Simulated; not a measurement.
## AuCu3-type EuCd3

Method: PBE, scalar-relativistic; collinear spin; PAW, 420 eV, 8×8×8 k-mesh, Gaussian smearing of 0.05 eV. The datasets are the program's generated set soft_2.

```
CELL_PARAMETERS angstrom
4.75863 0.00000 0.00000
0.00000 4.75863 0.00000
0.00000 0.00000 4.75863
ATOMIC_POSITIONS crystal
Eu 0.00000 0.00000 0.00000
Cd 0.00000 0.50000 0.50000
Cd 0.50000 0.50000 0.00000
Cd 0.50000 0.00000 0.50000
```

The structure was built from a prototype; whether the compound forms in it isn't claimed.

The geometry is fixed. Moments are started on Eu in several ways. q is the propagation vector of an order in a doubled cell, in units of this cell's reciprocal vectors; doubled cells take an equivalent mesh or are counted from a ferromagnetic run in the same cell, unless said otherwise. Energies count from the first row, the state in which the cell was relaxed.

The starts:
- ferromagnetic
- no spin polarisation
- antiparallel, q = (0, 0, 1/2)
- antiparallel, q = (0, 1/2, 1/2)
- antiparallel, q = (1/2, 1/2, 1/2)

Question: Which start ends lowest?

Answer: Lowest: antiparallel, q = (1/2, 1/2, 1/2), though «ferromagnetic» lies within 1.2 meV/atom, too near to part.

```
                            start  largest typed moment (μB)  ΔE (meV/atom)  gap on the mesh (eV)  P (GPa)  final spin moments (μB)
                    ferromagnetic                      7.54*            0.0                 metal      0.0         Eu 6.88; Cd 0.05
             no spin polarisation                       0.00         1815.2                 metal     -1.3                     none
    antiparallel, q = (0, 0, 1/2)                       7.00            5.7                 metal      0.1           Eu 6.83, -6.83
  antiparallel, q = (0, 1/2, 1/2)                       7.00            5.1                 metal      0.1           Eu 6.83, -6.83
antiparallel, q = (1/2, 1/2, 1/2)                       7.00           -1.2                 metal      0.1           Eu 6.87, -6.87
```

A star marks runs that didn't start from the typed moments alone: the program put its own moment for the open shell in their place.

The program noted a lower state or an instability beside: antiparallel, q = (0, 0, 1/2); antiparallel, q = (0, 1/2, 1/2). The lower rows of the table may be what it saw.

The program marks the state without spin polarisation as possibly unstable.

The row without spin polarisation prices the pairing of the open shell's electrons, not a magnetic ordering energy.

Only orders that fit these small cells were tried, so the real crystal's order may be another.

Without a U the 4f levels of Eu lie too near the Fermi level, so their share of the states there, and what hangs on it, is overstated. Spin–orbit coupling, which matters for such heavy elements, is left out. Site moments are of spin, integrated over atomic spheres.

A lower state of the open shells can't be excluded.

Time and hardware: 7 of the runs behind this (inputs of 4 to 8 atoms) needed 13 to 62 s of wall time each (median 26 s), on 2 threads of Arm Neoverse V2. Launch command: `dft run input.yaml --threads 2 --pin off --max-ram 2662MiB --backend cpu --events-out ev --progress --plain --runs-dir out`. The hosts were shared with other jobs. The program was a development build.
